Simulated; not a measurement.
**ThBr₂ (MoSi2-type structure)**

The computed numbers are results of PBEsol, scalar-relativistic (no spin polarisation) in a plane-wave PAW code at 420 eV, 12×12×12 k-mesh, Gaussian smearing of 0.05 eV; PAW files: the program's generated set soft_2.

```
Th Br
1.0
    -1.80206    1.80206    6.25825
     1.80206   -1.80206    6.25825
     1.80206    1.80206   -6.25825
Th Br
1 2
Cartesian
  0.0000 0.0000 0.0000
  0.0000 0.0000 4.5407
  0.0000 0.0000 7.9758
```

The cell came from substitution into a structure type; whether the compound takes it is for experiment to say.

The run above is the reference. The same cell was run again with other input settings; several of them aren't fit for production, so the rows show the settings' effect and aren't properties of the material.

| keys changed | outcome | ΔE (meV/atom) | P (GPa) | gap on the mesh (eV) | cell moment (μB) | largest force component (eV/Å) | SCF iterations | rough core-seconds | new warnings |
| --- | --- | --- | --- | --- | --- | --- | --- | --- | --- |
| none (reference) | converged | 0.0 | 0.0 | metal | – | 0.001 | – | – | – |
| hamiltonian.xc: "pbesol" → "lda" | converged | – | -1.7 | metal | – | 0.085 | 7 | 17 | – |
| scf.occupations.method: "gaussian" → "fermi_dirac"; scf.occupations.width: 0.05 → 0.3 | converged | -0.8 | 0.8 | metal | – | 0.047 | 7 | 24 | – |
| basis.ecutwfc: 420 → "350 eV" | converged | 3.4 | 0.0 | metal | – | 0.002 | 7 | 21 | cutoff below recommended |
| hamiltonian.xc: "pbesol" → "pbe" | converged | – | 3.6 | metal | – | 0.234 | 7 | 20 | – |
| scf.convergence.dr2_threshold: 1e-09 | converged | 0.0 | 0.0 | metal | – | 0.001 | 9 | 26 | stress scf threshold loose |

ΔE is the energy with the smearing extrapolated to zero. It is left out where the change alters the Hamiltonian or the spin treatment. The varied runs start from atomic densities (corrected by the program's trained start where that serves), with the default search for lower states unless a row changes it.

Q: What happens with these changes: kpoints.mp_grid.grid: [12, 12, 12] → [18, 18, 18]; hamiltonian.dispersion: "d3bjatm"; scf.mixing.preconditioner: "none"?

A: outcome converged, P (GPa) -2.2, gap on the mesh (eV) metal, largest force component (eV/Å) 0.051, SCF iterations 7, rough core-seconds 50.

The pair part of a dispersion correction pulls inward (a three-body part mostly pushes out), and in metals and ionic crystals with large ions it often overbinds.

Of the reference: For elements this heavy, spin–orbit coupling would shift levels and gaps; it isn't included here. The structure is layered, and this functional has no dispersion term, so the layers' spacing is poorly fixed, often too long, and so is what hangs on it. Compounds of this kind are often insulators, so the metal found may come from the functional, which lacks a U or exact exchange, or from the structure.

Hardware for the timed runs behind this: 4 threads of Intel Xeon Platinum 8259CL (Skylake/Cascade Lake). The hosts were shared with other jobs. The program was a development build.
